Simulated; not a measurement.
SnGe$_{3}$:
```yaml
crystal:
  lattice:
    - [4.16633, 0.00000, 0.00000]
    - [0.00000, 4.16633, 0.00000]
    - [0.00000, 0.00000, 5.91942]
  atoms:
    - { symbol: Ge, position: [0.50000, 0.00000, 0.76774] }
    - { symbol: Ge, position: [0.00000, 0.00000, 0.00000] }
    - { symbol: Ge, position: [0.00000, 0.50000, 0.23226] }
    - { symbol: Sn, position: [0.50000, 0.50000, 0.50000] }
```

Relaxed with PBEsol. Special points in fractions of this cell's reciprocal vectors: Γ (0.000, 0.000, 0.000); X (0.000, 0.500, 0.000); M (0.500, 0.500, 0.000); Z (0.000, 0.000, 0.500); R (0.000, 0.500, 0.500); A (0.500, 0.500, 0.500).

List the band energies nearest the Fermi level at these points for PBEsol in a plane-wave PAW code.

In eV from the Fermi level; about four levels below and three above (degenerate sets whole), none deeper than 8.9 eV; points with the same levels are listed once.

```
k                    below           above
-  -----------------------  --------------
Γ  -8.15 -2.82 -2.82 -0.58  0.04 0.17 0.17
X  -3.60 -3.42 -1.68 -0.92  1.31 2.39 4.39
M  -2.94 -2.78 -2.78 -2.59  0.68 0.68 0.77
Z  -2.17 -2.17 -1.40 -1.40  0.87 1.03 2.32
R  -1.24 -1.21 -0.80 -0.31  0.41 3.38 3.64
A  -3.54 -3.54 -3.52 -3.50  3.84 3.93 3.93
```

Space group P-4m2. The start of the workflow was typed in or built on a structure type; neither database checked (COD, Materials Project) lists it. Its standing as an ambient phase is unchecked. The cell was relaxed with PBEsol under the symmetry of its start; of distortions, only those at the zone centre were tested. Spin–orbit coupling is left out wherever it is not named.

Potentials: the earlier of the program's two PAW sets. The files were generated under PBE; for other functionals the program regenerates the frozen cores, and for LDA and PBEsol the local potential too.
